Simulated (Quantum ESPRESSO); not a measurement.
Hf(BH4)4, space group P-42m (No. 111):

```
HfB4H16
1.0
    6.01263     0.00000     0.00000
    0.00000     6.01263     0.00000
    0.00000     0.00000     5.92289
Hf B H
1 4 16
Direct
  0.00000   0.00000   0.00000
  0.22013   0.77987   0.77858
  0.77987   0.77987   0.22142
  0.77987   0.22013   0.77858
  0.22013   0.22013   0.22142
  0.75023   0.75023   0.01489
  0.75023   0.24977   0.98511
  0.24977   0.24977   0.01489
  0.24977   0.75023   0.98511
  0.01699   0.74943   0.74746
  0.98301   0.74943   0.25254
  0.01699   0.25057   0.25254
  0.98301   0.25057   0.74746
  0.74943   0.01699   0.74746
  0.25057   0.98301   0.74746
  0.25057   0.01699   0.25254
  0.74943   0.98301   0.25254
  0.33503   0.33503   0.33670
  0.33503   0.66497   0.66330
  0.66497   0.66497   0.33670
  0.66497   0.33503   0.66330
```
The cell was made here from a computed Materials Project entry: strained by -1 % along the cube axis and by +0.5 % across it, atoms relaxed (PBE without dispersion, pw.x of a modified build of Quantum ESPRESSO, symmetry kept). The parent is Hf(BH4)4 in P-43m; whether this form has been observed was not checked. Stability against distortions was not tested. The run has no spin polarisation.

```csv
site,Wyckoff letter,site symmetry
Hf,a,-42m
B,n,m
H1,n,m
H2,o,1
H3,n,m
```

Cores are frozen. Against all-electron runs on small test molecules, this scheme's |Vzz| missed by +19 % on B, −3 to +1 % on H. Hf had no test against all-electron runs. Spin–orbit coupling is left out, a limit on Hf.

### Question
Where does symmetry force the field gradient to vanish or to be axial, and what does a PBE PAW density (pw.x of Quantum ESPRESSO, JTH datasets) with the all-electron reconstruction of Petrilli and co-workers give?

### Answer
| site | by symmetry | Vzz (a.u.) | η_Q |
|---|---|---|---|
| Hf | axial, η = 0 (an axis of order 3 or more) | 0.052 | 0.00 |
| B | η is free | -0.155 | 0.00 |
| H1 | η is free | 0.148 | 0.31 |
| H2 | η is free | 0.148 | 0.31 |
| H3 | η is free | 0.203 | 0.00 |
